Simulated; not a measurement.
A distorted cell of HgS (zinc blende):

```
CELL_PARAMETERS angstrom
      0.00000     2.93793     2.93793
      2.93793     0.00000     2.93793
      2.93793     2.93793     0.00000
ATOMIC_POSITIONS crystal
  Hg 0.94792 0.05208 0.05208
  S  0.75000 0.75000 0.75000
```

All values below come from PBEsol (plane waves to 420 eV, PAW, scalar-relativistic). k mesh 8×8×8 (Γ-centred), Fermi-Dirac smearing 0.05 eV. E stands for the smeared free energy. Stress and pressure are positive under compression. With partly filled bands, energies and forces of such displacements shift with the k mesh and the smearing. At this level the bands of HgS touch or barely overlap. HgS was relaxed with its symmetry unable to fall. Spin-orbit coupling is left out, though Hg is heavy.

**Question.** What forces act on the atoms (eV/Å, Cartesian)?

**Answer.** 
| atom | Fx | Fy | Fz |
|---|---|---|---|
| Hg1 | -0.817 | 0.000 | 0.000 |
| S2 | 0.817 | 0.000 | 0.000 |

**Question.** What is the stress tensor (GPa)?

**Answer.** 
```
    0.3      0.0      0.0
    0.0      2.7     -4.7
    0.0     -4.7      2.7
```
The pressure, a third of the trace, is 1.9 GPa.

**Question.** In it atom 1 sits (0.306, 0.000, 0.000) Å away from its relaxed site. What is its energy relative to the relaxed cell?

**Answer.** 130 meV/cell.

(A displaced cell: forces are minus the slopes of the energy, force constants its curvatures, and phonons follow from these.)
